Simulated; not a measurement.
With DFT-r²SCAN with PAW potentials, ScPd in the CsCl type structure (Pm-3m) relaxes to a = 3.295 Å. Against the elements it lies at -90 kJ/mol-atom, with no fitted shifts.

Electronic character: metallic (no gap).

The workflow started from a Materials Project entry (that database holds measured and hypothetical structures alike); the Crystallography Open Database files this formula in space group No. 221, but the cells were not matched. Its standing as an ambient phase is unchecked. The cell was relaxed with r²SCAN under the symmetry of its start; its stability against distortions is not shown here. The run is not spin-polarised. The references are the lowest solids computed at this level, not always the standard phases. Spin–orbit coupling is left out wherever it is not named.

Potentials: the later of the program's two PAW sets.
